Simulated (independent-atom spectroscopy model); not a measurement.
Calculated for a thin film: kinematic factor at the mean atomic weight, Rutherford cross section in the laboratory frame with L'Ecuyer screening, area = atoms × cross section. Energy loss, isotope splitting and nuclear resonances are left out, resolution is ideal, and atoms about as light as the ion give no peak. Conditions: 1.5 MeV ⁴He ions, scattering angle 160°.

Task: Which composition gives this spectrum?

| energy (keV) | relative intensity |
| --- | --- |
| 331 | 1.7 |
| 556 | 15.4 |
| 1135 | 45.4 |
| 1365 | 100.0 |

In this model the signal per atom, relative to the largest, is 0.00430 for the peak at 331, 0.0129 for the peak at 556, 0.151 for the peak at 1135, 1.00 for the peak at 1365.

A. Ho₂Fe₄B₆O₁₁
B. HoFe₃B₄O₁₂
C. Ho₂Fe₃B₄O₂₄
D. Ho₂Fe₄B₃O₁₂

Result: B. Assignments: 331 B, 556 O, 1135 Fe, 1365 Ho. Intensity over signal per atom gives B 1.7/0.00430 ≈ 400, O 15.4/0.0129 ≈ 1200, Fe 45.4/0.151 ≈ 300, Ho 100.0/1.00 ≈ 100, in the ratio 4 : 12 : 3 : 1.
